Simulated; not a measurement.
A starting guess for TaSi₂:

```xyz
9
Lattice="4.7839 0.0000 0.0000 -2.3920 4.1430 0.0000 0.0000 0.0000 6.5700" Properties=species:S:1:pos:R:3 pbc="T T T"
Ta     2.3920     0.0000     0.0000
Ta     1.1960     2.0715     4.3800
Ta    -1.1960     2.0715     2.1900
Si     0.0000     1.3172     0.0000
Si     3.6432     0.6586     4.3800
Si     1.2512     3.4844     2.1900
Si     2.3920     2.8258     0.0000
Si    -1.2512     3.4844     4.3800
Si     1.1407     0.6586     2.1900
```

Q: What pressure and largest force component does LDA (plane waves, PAW) find here?

A: -5.7 GPa and 0.07 eV/Å.

Q: Cell and atoms are relaxed under the start's symmetry. What changes?

A: The volume shrinks by 3.0 % and the energy changes by -8 meV/atom; space group P6_422. Structure at the end of this first relaxation, on a coarse k-mesh:
```xyz
9
Lattice="4.7295 0.0000 0.0000 -2.3647 4.0959 0.0000 0.0000 0.0000 6.5232" Properties=species:S:1:pos:R:3 pbc="T T T"
Ta     2.3647     0.0000     0.0000
Ta     1.1824     2.0479     4.3488
Ta    -1.1824     2.0479     2.1744
Si     0.0000     1.3083     0.0000
Si     3.5965     0.6541     4.3488
Si     1.2318     3.4417     2.1744
Si     2.3647     2.7876     0.0000
Si    -1.2318     3.4417     4.3488
Si     1.1330     0.6541     2.1744
```

The workflow started from an entry of the Crystallography Open Database (COD), which files this formula under 2 space groups. Whether it is the stable phase at ambient conditions was not checked. The LDA relaxation kept the symmetry of its start; whether a distortion lowers the energy is not shown. The run is not spin-polarised. Spin–orbit coupling is left out wherever it is not named.

Potentials: the later of the program's two PAW sets.
